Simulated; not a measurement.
An input:

Input:
```yaml
crystal:
  lattice:
    - [4.974512437, 0.0, 0.0]
    - [-2.4872562185, 4.3080541419, 0.0]
    - [0.0, 0.0, 6.7359230694]
  atoms:
    - { symbol: Ta, position: [0.5, 0.0, 0.5] }
    - { symbol: Ta, position: [0.5, 0.5, 0.8333333333] }
    - { symbol: Ta, position: [0.0, 0.5, 0.1666666667] }
    - { symbol: Ge, position: [0.1635944058, 0.3271888116, 0.5] }
    - { symbol: Ge, position: [0.8364055942, 0.1635944058, 0.8333333333] }
    - { symbol: Ge, position: [0.6728111884, 0.8364055942, 0.1666666667] }
    - { symbol: Ge, position: [0.8364055942, 0.6728111884, 0.5] }
    - { symbol: Ge, position: [0.1635944058, 0.8364055942, 0.8333333333] }
    - { symbol: Ge, position: [0.3271888116, 0.1635944058, 0.1666666667] }
kpoints:
  mp_grid: { grid: [10, 10, 6] }
  band_path:
    path:
      - [[0.0, 0.0, 0.0], [0.5, 0.0, 0.0], [0.3333333333, 0.3333333333, 0.0], [0.0, 0.0, 0.0], [0.0, 0.0, 0.5], [0.5, 0.0, 0.5], [0.3333333333, 0.3333333333, 0.5], [0.0, 0.0, 0.5]]  # Γ-M-K-Γ-A-L-H-A
      - [[0.5, 0.0, 0.5], [0.5, 0.0, 0.0]]  # L-M
      - [[0.3333333333, 0.3333333333, 0.5], [0.3333333333, 0.3333333333, 0.0]]  # H-K
    npoints: 12
hamiltonian:
  xc: r2scan
  pseudopotentials: { kind: paw }
scf:
  n_extra_bands: 18
  convergence: { dr2_threshold: 0.0000000001 }
  occupations: { method: gaussian, width: 0.05 }
checkpoint: { write: metal.run }
output:
  forces: true
  stress: true
  eigenvalues: true
  cutoff_correction: 700 eV
  dos:
    e_range: [-15.0, 12.0]
    de: 0.05
    nscf_kmesh: { grid: [15, 15, 9] }
    projected: { site_lists: { cell: [Ge, Ta] } }
```

Question: How many symmetry operations and irreducible k-points will the run report?

Answer: 12 operations, 56 of 600 k-points.

Question: With a cutoff of 500 eV, how many plane waves at Γ?

Answer: 3619.

It took very roughly 2.6 core-minutes on shared server cores.

Space group P6_222. The workflow started from a Materials Project entry (that database holds measured and hypothetical structures alike); the Crystallography Open Database files this formula in space group No. 180, but the cells were not matched. Its standing as an ambient phase is unchecked. Symmetry was held in the r²SCAN relaxation; whether a distortion lowers the energy is not shown. No spin polarisation was allowed. Scalar-relativistic: spin–orbit coupling is off unless named, which matters more the heavier the elements.

Potentials: the later of the program's two PAW sets.

The program is a plane-wave DFT code.
